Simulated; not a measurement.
Nb₃Au (A15, Cr3Si type)

```yaml
crystal:
  lattice:
    - [5.21613, 0.00000, 0.00000]
    - [0.00000, 5.21613, 0.00000]
    - [0.00000, 0.00000, 5.21613]
  atoms:
    - { symbol: Nb, position: [0.50000, 0.25000, 0.00000] }
    - { symbol: Nb, position: [0.50000, 0.75000, 0.00000] }
    - { symbol: Nb, position: [0.25000, 0.00000, 0.50000] }
    - { symbol: Nb, position: [0.75000, 0.00000, 0.50000] }
    - { symbol: Nb, position: [0.00000, 0.50000, 0.25000] }
    - { symbol: Nb, position: [0.00000, 0.50000, 0.75000] }
    - { symbol: Au, position: [0.50000, 0.50000, 0.50000] }
    - { symbol: Au, position: [0.00000, 0.00000, 0.00000] }
```

The slice is a {100} plane (indices of the conventional cell) through the point (0.500, 0.750, 0.000) (fractional), spanned by u = [100] and v = [010] in vectors of this cell: u (5.22 Å) and v (5.22 Å, at 90° to u). It covers one period; positions are fractions (u, v).

Level of theory: r2SCAN (plane waves to 500 eV, PAW, scalar-relativistic). k mesh 9×9×9. These are valence fields of a PAW run, semicore shells included where kept as valence: close to a nucleus they are smooth pseudo fields. Nb3Au is run without spin polarisation. Nb3Au was relaxed with its symmetry unable to fall. Spin-orbit coupling is left out, though Au is heavy.

What is the valence density on the shortest Nb–Nb line in this plane (2.61 Å), at its midpoint?

0.46 e/Å³.

What is the ELF at the midpoint of the shortest Nb–Nb line in this plane (2.61 Å)?

0.30.

Predict the map of the valence electron density on the slice.


```
|777777553311000000000000000000000000001133557777|
|777766442200000000000000000000000000000022446677|
|665544331100000000000000000000000000000011334455|
|444433111100000000000011111100000000000011113344|
|222211110000000000001111111111000000000000111122|
|111111000000000000001111111111000000000000001111|
|222211110000000000001111111111000000000000111122|
|444433111100000000000011111100000000000011113344|
|665544331100000000000000000000000000000011334455|
|777766442200000000000000000000000000000022446677|
|777777553311000000000000000000000000001133557777|
|777777663311000000000011111100000000001133667777|
|777777553311000000111122222211110000001133557777|
|777766442211000011223344444433221100001122446677|
|665544331100001122445566776655442211000011334455|
|443333110000111133557788888877553311110000113333|
|222211110000112244668899999988664422110000111122|
|111111000000112244778899999988774422110000001111|
|222211110000112244668899999988664422110000111122|
|443333110000111133557788888877553311110000113333|
|665544331100001122445566776655442211000011334455|
|777766442211000011223344444433221100001122446677|
|777777553311000000111122222211110000001133557777|
|777777663311000000000011111100000000001133667777|
```
Scale: ten equal steps from -0.69 (start of '0') to 1.18 (end of '9'), in the order '0123456789'. Values: log₁₀ of the valence density in e/Å³. The map has 24 points along u (two characters each, u = 0 at the left) and 24 along v (v = 0 in the bottom row). The scale is logarithmic, as a density can span decades between atoms and voids.
